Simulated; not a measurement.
MgSe:
Space group Fm-3m (No. 225); a = b = c = 5.5082 Å, α = β = γ = 90.00°

```json
[
 {"atom": "Mg", "site": "4b", "symmetry": "m-3m", "x": "0.5000", "y": "0.5000", "z": "0.5000"},
 {"atom": "Se", "site": "4a", "symmetry": "m-3m", "x": "0.0000", "y": "0.0000", "z": "0.0000"}
]
```
(The calculation used a cell of 2 atoms; values per cell refer to that cell.)

Relaxed with PBE.

### Question
Decompose the optical modes at the zone centre into irreducible representations, and say which are infrared and Raman allowed.

### Answer
Point group m-3m: Γ_opt = T1u. Infrared: T1u. Raman: none.

### Question
Assign frequencies (DFPT, the unnamed program at the PBE level (PAW); without the LO–TO term).

### Answer
T1u 172 cm⁻¹.

The PBE relaxation kept the symmetry of its start; phonons on a q-mesh show no instability. The volume moved by -28 % from the start of the relaxation.

Potentials: the later of the program's two PAW sets.
